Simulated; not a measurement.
Phonons of a relaxed structure of Re by density-functional perturbation theory (low response-accuracy setting, no LO–TO term) at Γ and zone-boundary points with q components 0 or ½ of the primitive reciprocal vectors. Method: r2SCAN (plane waves to 500 eV, PAW, scalar-relativistic). Γ-centred k-mesh 16×16×8, Fermi–Dirac smearing 0.05 eV. The values are rounded to 5 cm⁻¹; in metals and narrow-gap cells they move by 10 % and more with mesh and smearing.

```yaml
crystal:
  lattice:
    - [2.75784, 0.00000, 0.00000]
    - [-1.37892, 2.38836, 0.00000]
    - [0.00000, 0.00000, 4.46277]
  atoms:
    - { symbol: Re, position: [0.33333, 0.66667, 0.75000] }
    - { symbol: Re, position: [0.66667, 0.33333, 0.25000] }
```

Space group P6₃/mmc (No. 194), hcp (Mg type).

```
q            wavenumbers (cm⁻¹; i marks imaginary)
-----------  -------------------------------------
Γ                             0 (×3), 60, 115 (×2)
M (½, 0, 0)           105, 115 (×2), 170, 190, 200
A (0, 0, ½)                      80 (×4), 165 (×2)
L (½, 0, ½)            95 (×2), 125 (×2), 190 (×2)
```

The single optical mode at Γ (60 cm⁻¹), in which the two hexagonal layers move against each other along c, is especially sensitive to the k-mesh and smearing. It was not converged in them and is probably far too low, so it should not be read as a soft mode of real Re.

No instability shows at these points (nothing beyond 15i cm⁻¹, the threshold used here). Other wavevectors were not sampled, so this does not prove stability.

The run was done without spin polarisation.
